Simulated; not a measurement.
CdIn2O4:
```xyz
14
Lattice="0.0000 4.6580 4.6580 4.6580 0.0000 4.6580 4.6580 4.6580 0.0000" Properties=species:S:1:pos:R:3 pbc="T T T"
Cd     6.9870     6.9870     6.9870
Cd     4.6580     4.6580     4.6580
In     1.1645     3.4935     3.4935
In     3.4935     3.4935     1.1645
In     3.4935     1.1645     3.4935
In     1.1645     1.1645     1.1645
O      3.3721     3.3721     3.3721
O      8.2728     5.7011     5.7011
O      5.9438     5.9438     3.3721
O      5.7011     8.2728     5.7011
O      3.3721     5.9438     5.9438
O      8.2728     8.2728     8.2728
O      5.9438     3.3721     5.9438
O      5.7011     5.7011     8.2728
```

Relaxed with PBE. Special points in fractions of this cell's reciprocal vectors: Γ (0.000, 0.000, 0.000); X (0.500, 0.000, 0.500); U (0.625, 0.250, 0.625); K (0.375, 0.375, 0.750); L (0.500, 0.500, 0.500); W (0.500, 0.250, 0.750).

Q: List the band energies nearest the valence-band maximum at these points for plane-wave PAW PBE.

A: In eV from the valence-band maximum; about four levels below and three above (degenerate sets whole), none deeper than 8.9 eV; points with the same levels are listed once.

```tsv
k	below	above
Γ	-0.08 -0.08 -0.08 -0.06 -0.06	0.92 4.85 5.52 5.52 5.52
X	-0.20 -0.20 -0.07 -0.07	4.36 4.36 5.78 5.78
U	-0.47 -0.34 -0.18 -0.01	4.56 4.59 4.64
L	-0.28 -0.28 0.00 0.00	3.58 3.78 5.75
W	-0.52 -0.52 -0.12 -0.12	4.77 4.77 4.89 4.89
```

Space group Fd-3m (spinel). The PBE relaxation kept the symmetry of its start. Scalar-relativistic: spin–orbit coupling is off unless named, which matters more the heavier the elements.

Potentials: the later of the program's two PAW sets.
